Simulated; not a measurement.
Question: Band gap from PBE minus that from r²SCAN (eV), each on its own relaxed cell (plane waves, PAW; no spin–orbit coupling, no Hubbard U), over 30 phases of the class «phosphides, arsenides and antimonides»: what sign and size do you expect?

Answer: Mean -0.32 eV, median -0.26 eV, mean absolute 0.32 eV; eight in ten lie between -0.65 and -0.11 eV, and 0 % are above zero.

Some cases that may be named, with their rank among the 30 from the lowest: GaAs, zinc blende -0.80 eV (rank 1); InP, zinc blende -0.59 eV (rank 5); GaP, zinc blende -0.27 eV (rank 14); BAs, zinc blende -0.17 eV (rank 20); Zn3P4W, Pmn2_1 (Pearson symbol oP16) -0.12 eV (rank 24); InAs, zinc blende -0.08 eV (rank 29; PBE closes its gap, which counts as zero, so the difference is cut off and doesn't show a weak effect of the functional).

The phases are those computed here (of each formula those with measured values and the lowest at some level), not a balanced benchmark, and neither functional is the truth. Pairs that end in unlike spin orders or unlike minima (c/a over 6 % apart, 30 % for weakly bound crystals), magnets with 4f shells, solids of gases and phases set aside for tests are left out.

Typed or built starts, not in the databases checked: Zn3P4W, Pmn2_1 (Pearson symbol oP16). All cells were relaxed under the symmetry of their starts (and spin orders); stability against distortions was not tested throughout. Named crystals with no word on spin ran without spin polarisation. Scalar-relativistic: spin–orbit coupling is off unless named, which matters more the heavier the elements.

Potentials: the later of the program's two PAW sets.

The program is a plane-wave DFT code.
